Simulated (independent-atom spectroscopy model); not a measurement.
## X-ray reflectivity of Au / Si

Model calculation of the specular X-ray reflectivity by Parratt recursion with Névot-Croce roughness and Henke factors; no beam divergence or background; θ is the grazing angle of incidence, not 2θ. Photon energy 17479.3 eV; layers from the top.

```tsv
layer	density (g/cm³)	thickness (nm)	roughness of its top (nm)
Au	16.95	9.28	0.85
Si	2.33	substrate	0.37
```

| θ (°) | log₁₀ R |
| --- | --- |
| 0.1 | -0.05 |
| 0.15 | -0.09 |
| 0.2 | -0.17 |
| 0.25 | -0.42 |
| 0.3 | -1.35 |
| 0.35 | -2.00 |
| 0.4 | -1.71 |
| 0.45 | -2.25 |
| 0.5 | -4.18 |
| 0.55 | -2.83 |
| 0.6 | -2.79 |
| 0.65 | -3.27 |
| 0.7 | -3.94 |
| 0.75 | -3.66 |
| 0.8 | -3.65 |
| 0.85 | -3.94 |
| 0.9 | -4.27 |
| 0.95 | -4.31 |
| 1 | -4.36 |
| 1.05 | -4.54 |
| 1.1 | -4.74 |
| 1.15 | -4.87 |
| 1.2 | -4.97 |
| 1.25 | -5.11 |
| 1.3 | -5.27 |
| 1.35 | -5.41 |
| 1.4 | -5.54 |
| 1.45 | -5.68 |
| 1.5 | -5.83 |
| 1.55 | -5.97 |
| 1.6 | -6.11 |
| 1.65 | -6.26 |
| 1.7 | -6.40 |
| 1.75 | -6.55 |
| 1.8 | -6.70 |
| 1.85 | -6.85 |
| 1.9 | -7.00 |
| 1.95 | -7.16 |
| 2 | -7.31 |
| 2.05 | -7.47 |
| 2.1 | -7.63 |
| 2.15 | -7.79 |
| 2.2 | -7.95 |
| 2.25 | -8.12 |
| 2.3 | -8.28 |
| 2.35 | -8.45 |
| 2.4 | -8.62 |
| 2.45 | -8.80 |
| 2.5 | -8.97 |

The reflectivity stays below one half from 0.25° on. Away from its ends the grid shows 3 minima deeper than 0.02 in log₁₀ R, and log₁₀ R is -9.0 at 2.5°.
